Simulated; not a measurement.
In DFT-PBE with PAW potentials, BRh in the NiAs type structure (P6_3/mmc) relaxes to a = 3.377 Å, c = 4.147 Å. Against the elements it lies at -0.39 eV/atom, with no fitted shifts.

Electronic character: metallic (no gap).

The workflow started from a Materials Project entry (that database holds measured and hypothetical structures alike); the Crystallography Open Database copy checked does not list it. Its standing as an ambient phase is unchecked. The cell was relaxed with PBE under the symmetry of its start; whether a distortion lowers the energy is not shown. No spin polarisation was allowed. The references are the lowest solids computed at this level, not always the standard phases. Spin–orbit coupling is left out wherever it is not named.

Potentials: the later of the program's two PAW sets.
